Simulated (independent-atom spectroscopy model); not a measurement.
## X-ray reflectivity of PbS / InP

Simulated: specular X-ray reflectivity by Parratt recursion with Névot-Croce roughness and Henke factors; no beam divergence or background; θ is the grazing angle of incidence, not 2θ. Photon energy 10000 eV; layers from the top.

| layer | density (g/cm³) | thickness (nm) | roughness of its top (nm) |
| --- | --- | --- | --- |
| PbS | 7.27 | 2.21 | 0.72 |
| InP | 4.81 | substrate | 0.14 |

(θ (°), log₁₀ R): (0.100, -0.03), (0.150, -0.04), (0.200, -0.08), (0.250, -0.49), (0.300, -1.12), (0.350, -1.48), (0.400, -1.75), (0.450, -1.97), (0.500, -2.16), (0.550, -2.34), (0.600, -2.50), (0.650, -2.66), (0.700, -2.81), (0.750, -2.96), (0.800, -3.10), (0.850, -3.25), (0.900, -3.40), (0.950, -3.56), (1.000, -3.72), (1.050, -3.88), (1.100, -4.06), (1.150, -4.24), (1.200, -4.43), (1.250, -4.63), (1.300, -4.85), (1.350, -5.09), (1.400, -5.34), (1.450, -5.61), (1.500, -5.87), (1.550, -6.06), (1.600, -6.13), (1.650, -6.11), (1.700, -6.04), (1.750, -5.98), (1.800, -5.94), (1.850, -5.91), (1.900, -5.90), (1.950, -5.91), (2.000, -5.92), (2.050, -5.94), (2.100, -5.97), (2.150, -6.01), (2.200, -6.05), (2.250, -6.10), (2.300, -6.14), (2.350, -6.19), (2.400, -6.24), (2.450, -6.29), (2.500, -6.34), (2.550, -6.38), (2.600, -6.43), (2.650, -6.47), (2.700, -6.52), (2.750, -6.56), (2.800, -6.60), (2.850, -6.64), (2.900, -6.68), (2.950, -6.72), (3.000, -6.76), (3.050, -6.79)

The reflectivity stays below one half from 0.25° on. Away from its ends the grid shows 1 minimum deeper than 0.02 in log₁₀ R, and log₁₀ R is -6.8 at 3.05°.
